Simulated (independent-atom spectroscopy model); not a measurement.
Model calculation of the refractive index n = 1 − δ + i β from Henke atomic scattering factors, independent atoms; the tables cover 30 eV to 30 keV.

The intended calculation: Nd₂Zn₅Sn, density 7.322 g/cm³, photon energy 6930.3 eV.

Problem. The run returned δ = 2.565e-02 and β = 3.155e-03. What was wrong with the input?

Solution. The density was typed in kg/m³, 1000 times too large, and δ and β scale with it. The sound input gives δ = 2.565e-05 and β = 3.155e-06. The typed input was:

```yaml
formula: Nd2Zn5Sn
density: 7322   # g/cm3
photon_energy: 6930.3   # eV
```
